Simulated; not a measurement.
An input for a plane-wave PAW code:

```yaml
crystal:
  lattice:
    - [4.365689809, 0.0, 0.0]
    - [-2.1828449045, 3.7807982797, 0.0]
    - [0.0, 0.0, 4.2606969594]
  atoms:
    - { symbol: Ac, position: [0.0, 0.0, 0.0] }
    - { symbol: As, position: [0.6666666667, 0.3333333333, 0.5] }
basis:
  ecutwfc: 600
  ecutrho_ratio: 5
kpoints:
  mp_grid: { grid: [6, 6, 4] }
hamiltonian:
  xc: pbesol
scf:
  occupations: { method: gaussian, width: 0.05 }
output:
  forces: true
  stress: true
  eigenvalues: true
```

This is a trial structure made by placing the elements on a prototype's sites, so it needn't be the stable form.

Task: Predict the main results.

Result: Pressure -5.0 GPa, gap on the mesh 0.16 eV (PBEsol, scalar-relativistic).

Output, machine lines left out:

```
Pseudopotentials: kind: paw
Pseudopotential: Ac, paw, valence charge 21, recommended cutoff 590 eV (normal), Ac.paw
Pseudopotential: As, paw, valence charge 15, recommended cutoff 420 eV (normal), As.paw
Crystal: 2 atoms, lattice volume = 70.326 Å³
Basis set: ecut = 600 eV, 2363 PW (Γ), exchange–correlation on 80×80×80 points (8 copies of the dense FFT grid, shifted against one another)
Bands: 22, of which v1, the nominal top of the filled ones, is band 18 counted from 1 (17 counted from 0)
Symmetry: 12 space group operations
Space group: P-6m2 (ITA 187), of the structure as read, at distance tolerance 4.1e-5 Å
k-points: 21 of 144 (time reversal used)
Initial density: superposition of atomic densities (chi_scale 0.1, normalization cell, long waves kept (reshape's long-wave potential 0.00 eV rms))
Initial wavefunctions: pseudopotential atomic-orbital guess
Functional: x = pbesol(κ = 0.804, μ = 0.12346), c = pbesol(β = 0.046)
```

SCF trace (energy estimate counted from the last row):
| iteration | ΔE (eV) | density residual (eV) |
| --- | --- | --- |
| 1 | -0.848 | 2.40e0 |
| 2 | -0.131 | 3.21e-1 |
| 3 | -0.019 | 7.68e-2 |
| 4 | 8.0e-05 | 4.43e-3 |
| 5 | 3.0e-04 | 5.34e-4 |
| 6 | 1.6e-05 | 1.07e-5 |
| 7 | 0.000 | 6.06e-7 |
| 8 | 0.000 | 1.01e-8 |

```
SCF 1 converged in 8 iterations: F = -20673.616310 eV  dr2 = 1.01e-8
SCF converged after 8 iterations
Free energy (F): -20673.616310 eV
E sigma→0 (E₀):  -20673.616280 eV
Entropy (-TS):   -0.000061 eV (-0.030 meV/atom)
Fermi energy:    10.321807 eV
--- Per-component energies (eV) ---
  E_band       = -899.401193
  E_kinetic    = 497.710968
  E_local      = -5290.757012  (includes V_loc(G=0)·N_el)
  E_nonlocal   = -34.589054
  E_hartree    = 2218.445714
  E_xc         = -691.478428
  E_vxc        = -301.778016  (∫ρ·V_xc dr)
  E_paw        = -13272.342790  (= ΣΔE_a)
  E_vpaw       = -206.882799  (= ΣTr[D̂ρ^β])
  E_aug_tail   = 0.000666  (compensation charges beyond the density's cutoff)
  E_ewald      = -4101.810551
  E_core_change = 1.204238  (= ΣΔE_core)
  E_smearing   = -0.000061  (= −TS)
--- Forces (eV/Å), atoms counted from 1 ---
  atom   1  Ac     0.00000000     0.00000000     0.00000000
  atom   2  As     0.00000000     0.00000000     0.00000000
--- Stress (GPa, compression-positive) ---
       -2.510636       0.000000       0.000000
        0.000000      -2.510636       0.000000
        0.000000       0.000000      -9.895597
  P = ⅓ Tr σ = -4.9723 GPa (-49.723 kbar)
```

No spin–orbit coupling, a notable omission for heavy elements. For this crystal a k-mesh can miss a band edge (under PBEsol at the relaxed cell a band path gives a smaller gap than its mesh does), so gaps on the mesh are upper bounds. The k-mesh is coarse, so small energy differences aren't converged.

Of two timed runs behind this (PBEsol single point; inputs of 2 atoms), the shorter took 1.4 s of wall time and the longer 6.9 s, on 4 threads (processor not recorded). The program was a development build.
